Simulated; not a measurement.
Si3Ge (P-4m2), relaxed with PBEsol (plane waves, PAW): a = b = 3.8811 Å, c = 5.4782 Å, α = β = γ = 90.00°.

| Quantity | Result |
|---|---|
| gap (eV) | 0.25 |
| ΔH_f (eV/atom) | 0.01 |
| B₀ by P(V) fit (GPa) | 87.4 |
| electron conductivity mass (mₑ) | 0.28 |

Task: The same phase is relaxed and computed with PBE in the same code. What are the cell and these values now?

Result: a = 3.9139 Å, b = 3.9139 Å, c = 5.5272 Å, α = 90.00°, β = 90.00°, γ = 90.00°.

- gap (eV) = 0.39
- ΔH_f (eV/atom) = 0.02
- B₀ by P(V) fit (GPa) = 81.4
- electron conductivity mass (mₑ) = 0.29

Typed or built starts, not in the databases checked: Si3Ge, P-4m2 (Si on 2g, Si on 1a, Ge on 1c). All cells were relaxed under the symmetry of their starts (and spin orders); stability against distortions was not tested throughout. Scalar-relativistic: spin–orbit coupling is off unless named, which matters more the heavier the elements.

Potentials: the earlier of the program's two PAW sets. The files were generated under PBE; for other functionals the program regenerates the frozen cores, and for LDA and PBEsol the local potential too.

The program is a plane-wave DFT code.

Formation energies count from the lowest solids of the elements computed at the same level, not from gases.
